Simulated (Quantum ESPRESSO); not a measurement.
RbAsF6, space group R-3 (No. 148):

```
RbAsF6
1.0
    3.71746     2.14628     2.47588
   -3.71746     2.14628     2.47588
    0.00000    -4.29255     2.47588
Rb As F
1 1 6
Direct
  0.50000   0.50000   0.50000
  0.00000   0.00000   0.00000
  0.07071   0.71088   0.80329
  0.92929   0.28912   0.19671
  0.80329   0.07071   0.71088
  0.19671   0.92929   0.28912
  0.71088   0.80329   0.07071
  0.28912   0.19671   0.92929
```
The cell was made here from a computed Materials Project entry: F3 and its equivalents moved by 0.04 Å along (-0.52, -0.82, -0.26), space group kept. The parent is RbAsF6 in R-3; whether this form has been observed was not checked. Stability against distortions was not tested.

```json
[
 {"site": "Rb", "Wyckoff letter": "b", "site symmetry": "-3"},
 {"site": "As", "Wyckoff letter": "a", "site symmetry": "-3"},
 {"site": "F", "Wyckoff letter": "f", "site symmetry": "1"}
]
```

Cores are frozen. Against all-electron runs on small test molecules, this scheme's |Vzz| missed by −8 % on As, −6 to +4 % (−29 % in KF) on F. Rb had no test against all-electron runs.

Problem. Where does symmetry force the field gradient to vanish or to be axial, and what does the PAW reconstruction of the field gradient on a scalar-relativistic PBE ground state (a modified build of Quantum ESPRESSO, JTH datasets) give?

Solution. 
| site | by symmetry | Vzz (a.u.) | η_Q |
|---|---|---|---|
| Rb | axial, η = 0 (an axis of order 3 or more) | 0.024 | 0.00 |
| As | axial, η = 0 (an axis of order 3 or more) | -0.102 | 0.00 |
| F | η is free | 1.989 | 0.06 |
